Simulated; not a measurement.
BeS (P6_422) was relaxed and computed twice (plane waves, PAW), once with PBEsol and once with r²SCAN.

```
                                                                                                         run 1                                                      run 2
-------------------------------  -----------------------------------------------------------------------------  ---------------------------------------------------------
cell                             a = 3.4233 Å, b = 3.4233 Å, c = 7.7460 Å, α = 90.00°, β = 90.00°, γ = 120.00°  a = b = 3.450 Å, c = 7.832 Å, α = β = 90.00°, γ = 120.00°
gap (eV)                                                                                                  2.48                                                       3.17
ΔH_f (eV/atom)                                                                                           -0.81                                                      -0.88
B₀ by P(V) fit (GPa)                                                                                       105                                                        104
K_Hill (GPa)                                                                                               105                                                        104
G_Hill (GPa)                                                                                              70.3                                                       73.8
electron conductivity mass (mₑ)                                                                           0.38                                                       0.41
Θ_D (K)                                                                                                    727                                                        747
```

Which run used which functional?

Run 1 is PBEsol, run 2 is r²SCAN.

Typed or built starts, not in the databases checked: BeS, P6_422 (Be on 3c, S on 3d). All cells were relaxed under the symmetry of their starts (and spin orders); stability against distortions was not tested throughout.

Potentials: the earlier of the program's two PAW sets. The files were generated under PBE; for other functionals the program regenerates the frozen cores, and for LDA and PBEsol the local potential too.

The program is a plane-wave DFT code.

Formation energies count from the lowest solids of the elements computed at the same level, not from gases.
